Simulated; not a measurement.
Relaxed structures of K for which phonons were computed (DFPT at Γ and, for small cells, zone-boundary points). Level of theory: PBEsol (plane waves to 420 eV, PAW, scalar-relativistic).

```json
[
 {"structure": "Pa-3, cP8", "E − E(Fm-3m, cF4, fcc (Cu type)) (eV/atom)": "0.02", "V (Å³/atom)": "72.32"},
 {"structure": "P6₃/mmc, hP2, hcp (Mg type)", "E − E(Fm-3m, cF4, fcc (Cu type)) (eV/atom)": "0.00", "V (Å³/atom)": "71.15"},
 {"structure": "Im-3m, cI2, bcc (W type)", "E − E(Fm-3m, cF4, fcc (Cu type)) (eV/atom)": "0.00", "V (Å³/atom)": "71.00"},
 {"structure": "P6₃/mmc, hP4, AFLOW prototype A_hP4_194_ac (A3', as in La)", "E − E(Fm-3m, cF4, fcc (Cu type)) (eV/atom)": "0.00", "V (Å³/atom)": "71.13"},
 {"structure": "Fm-3m, cF4, fcc (Cu type)", "E − E(Fm-3m, cF4, fcc (Cu type)) (eV/atom)": "0.00", "V (Å³/atom)": "71.07"},
 {"structure": "Fd-3m, cF8, diamond type", "E − E(Fm-3m, cF4, fcc (Cu type)) (eV/atom)": "0.32", "V (Å³/atom)": "104.60"},
 {"structure": "I4₁/amd, tI4, AFLOW prototype A_tI4_141_a (A5, as in Sn)", "E − E(Fm-3m, cF4, fcc (Cu type)) (eV/atom)": "0.07", "V (Å³/atom)": "73.43"}
]
```

Task: Which of them are dynamically unstable at the sampled points?

Result: 
- Pa-3, cP8: nothing beyond 15i cm⁻¹
- P6₃/mmc, hP2, hcp (Mg type): nothing beyond 15i cm⁻¹
- Im-3m, cI2, bcc (W type): nothing beyond 15i cm⁻¹
- P6₃/mmc, hP4, AFLOW prototype A_hP4_194_ac (A3', as in La): nothing beyond 15i cm⁻¹
- Fm-3m, cF4, fcc (Cu type): nothing beyond 15i cm⁻¹
- Fd-3m, cF8, diamond type: unstable, lowest mode about 45i cm⁻¹
- I4₁/amd, tI4, AFLOW prototype A_tI4_141_a (A5, as in Sn): unstable, lowest mode about 35i cm⁻¹

Each run could gain symmetry but not lose that of its start, so entries can be saddle points. From databases, or of a type measured for this composition: Im-3m, cI2, bcc (W type); the others are generated cells (placed on structure types, drawn at random, substituted or restacked) that were not matched to a known phase here. Energies are at zero temperature and pressure, without zero-point motion. Each cell has its own k-point mesh; energy differences are given only to the digits this allows. No spin polarisation in the result.
